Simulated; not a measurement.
Bi2Te2PbS2 — ²⁰⁹Bi NMR of the central transition

Cell: an entry of the Crystallography Open Database (COD; perhaps a calculated or model structure), its atoms then relaxed with PBE in this cell.

Space group R-3m:H (No. 166); a = 4.2701, c = 40.4129 Å, γ = 120.00°.

| site | Wyckoff | site symmetry | x | y | z |
| --- | --- | --- | --- | --- | --- |
| Bi | 6c | 3m | 0.0000 | 0.0000 | 0.5815 |
| Te | 6c | 3m | 0.0000 | 0.0000 | 0.8706 |
| Pb | 3a | -3m | 0.0000 | 0.0000 | 0.0000 |
| S | 6c | 3m | 0.0000 | 0.0000 | 0.2914 |

One atom of each set is listed; the run and its k-mesh use a cell of 7 atoms with edges of 13.69, 13.69, 13.69 Å.

Method: Kohn–Sham DFT, PBE, plane waves and PAW, scalar-relativistic, 420 eV cutoff, Γ-centred 8×8×8 k-points, Fermi–Dirac smearing 0.02 eV.

²⁰⁹Bi has I = 9/2 and Q = -516.0 mb (Pyykkö 2018); at 35.2 T its Larmor frequency is ν₀ = 245.1 MHz (from the bare nuclear moment; shielding lowers the observed one by a per cent or two). Only the quadrupole interaction is simulated: positions count from each site's isotropic chemical shift, and J coupling is left out, as are shift anisotropy and dipolar coupling, which fast spinning averages.

**Question.** Simulate the second-order pattern (fast magic-angle spinning, Gaussian broadening 0.06 kHz) of site Bi (3 S at 3.02 Å, 3 Te at 3.05 Å).

**Answer.** The calculation gives C_Q = 11.9 MHz and η = 0.00, so ν_Q = 0.494 MHz and the centre of gravity lies at -3.25 ppm (-0.796 kHz).

```
offset (kHz)  height
      -2.075       0
      -2.027       0
      -1.978       3
      -1.929       4
      -1.880       5
      -1.832       5
      -1.783       5
      -1.734       5
      -1.685       5
      -1.637       5
      -1.588       5
      -1.539       5
      -1.490       5
      -1.442       6
      -1.393       6
      -1.344       6
      -1.295      13
      -1.247      65
      -1.198      72
      -1.149      50
      -1.100      42
      -1.052      38
      -1.003      36
      -0.954      34
      -0.905      33
      -0.857      33
      -0.808      33
      -0.759      33
      -0.710      33
      -0.662      34
      -0.613      36
      -0.564      38
      -0.515      40
      -0.467      44
      -0.418      51
      -0.369      65
      -0.320     100
      -0.272      67
      -0.223       5
      -0.174       0
```

An axis of threefold or higher order runs through Bi, so V_zz lies along it and η is zero.

Spin–orbit coupling is left out, which by the program's warning shifts gradients at and beside heavy atoms such as Bi by some per cent, and by up to a factor of two. Newer work puts Q(²⁰⁹Bi) near −420 mb, which would lower these couplings by about a fifth. With a gap of 0.3 eV on this mesh, small gradients can still move by 0.1 × 10²¹ V/m² or more as the k-mesh gets denser.

The run behind this (7 atoms in its input) took 5.3 min on one thread of Arm Neoverse N1, with a peak memory of 0.91 GiB. Command: `dft run input.yaml --threads 1 --pin off --max-ram 3072MiB --backend cpu --events-out ev --progress --plain --runs-dir out`. The host was shared, so the time is rough. The program was a development build.
